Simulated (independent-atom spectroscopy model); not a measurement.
**X-ray reflectivity of CaF₂ / WS₂ / GaAs**

Model calculation of the specular X-ray reflectivity by Parratt recursion with Névot-Croce roughness and Henke factors; no beam divergence or background; θ is the grazing angle of incidence, not 2θ. Photon energy 10000 eV; layers from the top.

| layer | density (g/cm³) | thickness (nm) | roughness of its top (nm) |
| --- | --- | --- | --- |
| CaF₂ | 3.11 | 23.5 | 0.41 |
| WS₂ | 7.01 | 49.7 | 0.18 |
| GaAs | 5.32 | substrate | 0.59 |

(θ (°), log₁₀ R): (0.060, -0.01), (0.070, -0.01), (0.080, -0.01), (0.090, -0.01), (0.100, -0.01), (0.110, -0.01), (0.120, -0.02), (0.130, -0.02), (0.140, -0.02), (0.150, -0.02), (0.160, -0.03), (0.170, -0.03), (0.180, -0.04), (0.190, -0.05), (0.200, -0.07), (0.210, -0.10), (0.220, -0.20), (0.230, -0.49), (0.240, -0.43), (0.250, -0.23), (0.260, -0.20), (0.270, -0.29), (0.280, -0.67), (0.290, -1.00), (0.300, -1.84), (0.310, -2.95), (0.320, -1.92), (0.330, -1.43), (0.340, -1.42), (0.350, -1.53), (0.360, -1.40), (0.370, -1.36), (0.380, -1.57), (0.390, -1.91), (0.400, -2.02), (0.410, -2.14), (0.420, -2.66), (0.430, -3.67), (0.440, -2.83), (0.450, -2.72)

The reflectivity stays below one half from 0.28° on. Away from its ends the grid shows 4 minima deeper than 0.02 in log₁₀ R, and log₁₀ R is -2.7 at 0.45°.
